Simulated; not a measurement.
Input and command of a calculation (plane waves; scalar-relativistic PAW potentials unless the input names others):

```yaml
crystal:
  lattice:
    - [4.5149307123, 0.0948373142, -0.0230608321]
    - [2.4220631466, 7.0984127345, -0.3423990144]
    - [2.204003735, -0.4017241757, 10.2468575893]
  atoms:
    - { symbol: Te, position: [0.3219311396, 0.5633910724, 0.8415949378] }
    - { symbol: Te, position: [0.916072443, 0.2928641166, 0.8828149999] }
    - { symbol: Te, position: [0.083927557, 0.7071358834, 0.1171850001] }
    - { symbol: Te, position: [0.6780688604, 0.4366089276, 0.1584050622] }
    - { symbol: I, position: [0.2966909186, 0.1242106298, 0.1981434029] }
    - { symbol: I, position: [0.8947471775, 0.7700732873, 0.4127189532] }
    - { symbol: I, position: [0.1052528225, 0.2299267127, 0.5872810468] }
    - { symbol: I, position: [0.7033090814, 0.8757893702, 0.8018565971] }
    - { symbol: Na, position: [0.5, 0.5, 0.5] }
basis:
  ecutwfc: 420
kpoints:
  mp_grid: { grid: [8, 4, 4] }
hamiltonian:
  xc: pbe
  dispersion: d3bj
scf:
  occupations: { method: gaussian, width: 0.1 }
output:
  forces: true
  eigenvalues: true
  stress: true
total_charge: -1
```

```bash
dft run input.yaml --threads 2 --pin off --max-ram 5120MiB --backend cpu --events-out ev --progress --plain --runs-dir out
```

Abridged log:
```
Basis set: ecut = 420 eV, 6393 PW (Γ), exchange–correlation on 64×108×144 points (8 copies of the dense FFT grid, shifted against one another)
Bands: 86, of which v1, the nominal top of the filled ones, is band 71 counted from 1 (70 counted from 0)
Symmetry: 2 space group operations
k-points: 68 of 128
SCF iter   1: F=—  HF=-59456.602569 eV  |F-HF|=—  |Δ(HF+E_count)|=         —  Δρ=1.61e-2  dr2=9.95e-1  ethr=1.77e-3  ⟨swp⟩=8.5  Hψ=25001  notcnv=0  defer=162
SCF iter   2: F=—  HF=-59456.305548 eV  |F-HF|=—  |Δ(HF+E_count)|=   2.97e-1  Δρ=9.59e-3  dr2=4.27e-1  ethr=7.00e-4  ⟨swp⟩=3.0  Hψ=12347  notcnv=0  defer=611
SCF iter   3: F=—  HF=-59456.106996 eV  |F-HF|=—  |Δ(HF+E_count)|=   1.99e-1  Δρ=1.18e-3  dr2=5.32e-3  ethr=3.01e-4  ⟨swp⟩=2.6  Hψ=10571  notcnv=0  defer=611
SCF iter   4: F=—  HF=-59456.106516 eV  |F-HF|=—  |Δ(HF+E_count)|=   4.80e-4  Δρ=4.78e-4  dr2=9.65e-4  ethr=3.74e-6  ⟨swp⟩=2.1  Hψ=10746  notcnv=0  defer=589
SCF iter   5: F=—  HF=-59456.106382 eV  |F-HF|=—  |Δ(HF+E_count)|=   1.34e-4  Δρ=1.75e-4  dr2=1.91e-4  ethr=6.80e-7  ⟨swp⟩=2.0  Hψ=10030  notcnv=0  defer=589
SCF iter   6: F=—  HF=-59456.106380 eV  |F-HF|=—  |Δ(HF+E_count)|=   2.31e-6  Δρ=5.60e-5  dr2=1.12e-5  ethr=1.35e-7  ⟨swp⟩=2.0  Hψ=10027  notcnv=0  defer=589
SCF iter   7: F=—  HF=-59456.106420 eV  |F-HF|=—  |Δ(HF+E_count)|=   3.96e-5  Δρ=1.79e-5  dr2=1.45e-6  ethr=7.89e-9  ⟨swp⟩=2.0  Hψ=9026  notcnv=0  defer=589
SCF iter   8: F=—  HF=-59456.106420 eV  |F-HF|=—  |Δ(HF+E_count)|=   2.54e-7  Δρ=5.41e-6  dr2=1.19e-7  ethr=1.02e-9  ⟨swp⟩=2.0  Hψ=10036  notcnv=0  defer=589
SCF iter   9: F=-59456.106420 eV  HF=-59456.106420 eV  |F-HF|=1.06e-8  |Δ(HF+E_count)|=   1.19e-8  Δρ=1.75e-6  dr2=1.57e-8  ethr=7.04e-11  ⟨swp⟩=14.5  Hψ=31490  notcnv=0
SCF 1 converged in 9 iterations: F = -59456.106420 eV  dr2 = 1.57e-8
SCF converged after 9 iterations
Free energy (F): -59456.106420 eV
Harris-Foulkes:  -59456.106420 eV  (|F-HF|=1.06e-8)
Internal energy: -59456.090315 eV  (E = F + TS)
E sigma→0 (E₀):  -59456.098368 eV
Entropy (-TS):   -0.016105 eV (-1.789 meV/atom)
Fermi energy:    7.653378 eV
  E_disp       = -3.139317  (pairwise vdW)
--- Forces (eV/Å), atoms counted from 1 ---
  atom   1  Te     0.27356621     0.01981622     0.18027351
  atom   2  Te    -0.45122336    -0.03040549     0.60385292
  atom   3  Te     0.45122336     0.03040549    -0.60385292
  atom   4  Te    -0.27356621    -0.01981622    -0.18027351
  atom   5  I     -0.16615081    -0.33735537     0.11464031
  atom   6  I     -0.00894450    -0.04526088     0.24253012
  atom   7  I      0.00894450     0.04526088    -0.24253012
  atom   8  I      0.16615081     0.33735537    -0.11464031
  atom   9  Na     0.00000000     0.00000000     0.00000000
--- Stress (GPa, compression-positive) ---
        2.419229       1.582552      -0.299475
        1.582553       1.116805      -0.756802
       -0.299475      -0.756801      -0.160208
  P = ⅓ Tr σ = 1.1253 GPa (11.253 kbar)
```

Apart from outputs, empty bands and the relaxation, which only the reference makes, the input differs from a reference run on usual settings in total_charge: not typed → -1. The reference, at the same geometry, ended its own course with pressure 0.03 GPa, largest force 0.021 eV/Å, no gap on the mesh. This run converged in 9 SCF iterations with a total energy on another zero, pressure 1.13 GPa (with the neutralising background of the charged cell), largest force 0.754 eV/Å, no gap on the mesh.

Time: 36 s on 2 threads of Intel(R) Xeon(R) Platinum 8488C (Sapphire Rapids) (shared host), peak memory 1.5 GiB.